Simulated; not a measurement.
Input:

Input:
```yaml
crystal:
  lattice:
    - [0.0, 1.9909053728, 1.9909053728]
    - [1.9909053728, 0.0, 1.9909053728]
    - [1.9909053728, 1.9909053728, 0.0]
  atoms:
    - { symbol: Al, position: [0.0, 0.0, 0.0] }
kpoints:
  mp_grid: { grid: [18, 18, 18] }
  band_path:
    path:
      - [[0.0, 0.0, 0.0], [0.5, 0.0, 0.5], [0.625, 0.25, 0.625]]  # Γ-X-U
      - [[0.375, 0.375, 0.75], [0.0, 0.0, 0.0], [0.5, 0.5, 0.5], [0.5, 0.25, 0.75], [0.5, 0.0, 0.5]]  # K-Γ-L-W-X
    npoints: 18
basis: { xc_grid: 2 }
hamiltonian:
  xc: pbe
  dispersion: d3bj
  pseudopotentials: { paw: { folder: ./paw }, kind: paw }
scf:
  n_extra_bands: 8
  convergence: { dr2_threshold: 0.0000000001 }
  occupations: { method: gaussian, width: 0.1 }
checkpoint: { write: metal.run }
output:
  forces: true
  stress: true
  eigenvalues: true
  cutoff_correction: 700 eV
  dos:
    e_range: [-15.0, 12.0]
    de: 0.05
    nscf_kmesh: { grid: [27, 27, 27] }
    projected: { site_lists: { cell: [Al] } }
```

Output (shortened):

```
Pseudopotential: Al, paw, valence charge 3
Functional definition: PBE
Crystal: 1 atoms, lattice volume = 15.783 Å³
Basis set: ecut = 420 eV, 331 PW (Γ), exchange–correlation on 40×40×40 points (8 copies of the dense FFT grid, shifted against one another)
Bands: 10, of which v1, the nominal top of the filled ones, is band 2 counted from 1 (1 counted from 0)
Symmetry: 48 space group operations
Space group: Fm-3m (ITA 225), of the structure as read, at distance tolerance 2.5e-5 Å
k-points: 195 of 5832
SCF iter   1: F=—  HF=-537.883493 eV  |F-HF|=—  |Δ(HF+E_count)|=         —  Δρ=2.37e-2  dr2=9.12e-2  ethr=3.10e-3  ⟨swp⟩=4.4  Hψ=13018  notcnv=0  defer=19
preconditioner: auto → none
SCF iter   2: F=—  HF=-537.858928 eV  |F-HF|=—  |Δ(HF+E_count)|=   2.46e-2  Δρ=1.16e-2  dr2=2.17e-2  ethr=3.04e-3  ⟨swp⟩=1.6  Hψ=3819  notcnv=0  defer=506
SCF iter   3: F=—  HF=-537.846284 eV  |F-HF|=—  |Δ(HF+E_count)|=   1.26e-2  Δρ=2.44e-4  dr2=1.01e-5  ethr=7.22e-4  ⟨swp⟩=1.1  Hψ=1389  notcnv=0  defer=574
SCF iter   4: F=—  HF=-537.846270 eV  |F-HF|=—  |Δ(HF+E_count)|=   1.40e-5  Δρ=1.85e-5  dr2=4.67e-8  ethr=3.37e-7  ⟨swp⟩=2.1  Hψ=1645  notcnv=0  defer=574
SCF iter   5: F=—  HF=-537.846270 eV  |F-HF|=—  |Δ(HF+E_count)|=   1.37e-7  Δρ=1.51e-6  dr2=1.66e-10  ethr=1.56e-9  ⟨swp⟩=1.1  Hψ=1389  notcnv=0  defer=574
SCF iter   6: F=-537.846270 eV  HF=-537.846270 eV  |F-HF|=3.41e-13  |Δ(HF+E_count)|=  5.64e-11  Δρ=7.94e-8  dr2=3.87e-13  ethr=3.33e-12  ⟨swp⟩=7.9  Hψ=8562  notcnv=0
SCF 1 converged in 6 iterations: F = -537.846270 eV  dr2 = 3.87e-13
NSCF: frozen V_eff on 110 k-points
NSCF: frozen V_eff on 560 k-points
SCF converged after 6 iterations
Free energy (F): -537.846270 eV
Harris-Foulkes:  -537.846270 eV  (|F-HF|=3.41e-13)
Internal energy: -537.843332 eV  (E = F + TS)
E sigma→0 (E₀):  -537.844801 eV
Entropy (-TS):   -0.002937 eV (-2.937 meV/atom)
Estimated correction to a cutoff of 700 eV: -0.000311 eV
Fermi energy:    8.397861 eV
--- Per-component energies (eV) ---
  E_band       = 11.581949
  E_kinetic    = 23.177754
  E_local      = 11.202456  (includes V_loc(G=0)·N_el)
  E_nonlocal   = 10.092233
  E_hartree    = 0.109880
  E_xc         = -37.984073
  E_vxc        = -29.557903  (∫ρ·V_xc dr)
  E_paw        = -469.477023  (= ΣΔE_a)
  E_vpaw       = -3.552349  (= ΣTr[D̂ρ^β])
  E_aug_tail   = -0.000003  (compensation charges beyond the density's cutoff)
  E_ewald      = -74.612222
  E_disp       = -0.352334  (pairwise vdW)
  E_smearing   = -0.002937  (= −TS)
  E_closure    = 0.000000  (closes the sum)
  Σ components = -537.846270   (vs F -537.846270, Δ=0.00e0)
  [band-id]    e_kinetic+e_local+e_nonlocal+2·e_hartree+e_vxc+e_vpaw+e_augmentation_tail = 11.581949   (vs E_band 11.581949, Δ=-2.12e-7)
--- Forces (eV/Å), atoms counted from 1 ---
  atom   1  Al     0.00000000     0.00000000     0.00000000
  max |Σ_I F_I| component: 0.0 eV/Å
--- Stress (GPa, compression-positive) ---
       -0.002787       0.000000       0.000000
        0.000000      -0.002787       0.000000
        0.000000       0.000000      -0.002787
  P = ⅓ Tr σ = -0.0028 GPa (-0.028 kbar)
--- Band table (eV; the first three rows and the last of 195) ---
  k-point 0: bands = ["-3.0296", "21.1715", "21.1715", "21.1715", "23.1141", "23.1141", "23.1141", "25.2380", "28.0689", "28.0689"]
  k-point 1: bands = ["-2.9432", "19.7218", "20.9169", "20.9169", "23.5038", "23.5038", "23.5965", "26.1403", "27.6002", "27.6002"]
  k-point 2: bands = ["-2.6846", "17.4777", "20.4526", "20.4526", "23.6170", "24.3482", "24.3482", "26.5982", "26.5982", "28.1899"]
  k-point 194: bands = ["7.0570", "8.0026", "8.3448", "9.9601", "23.1898", "24.7633", "25.9617", "27.8223", "35.7401", "40.8116"]
```

Cost: about 11 core-seconds (a rough figure) on shared cores.

The cell was relaxed with PBE+D3(BJ) under the symmetry of its start. The pairwise dispersion correction was not fitted to metals.

Potentials: the earlier of the program's two PAW sets.

The program is a plane-wave DFT code.
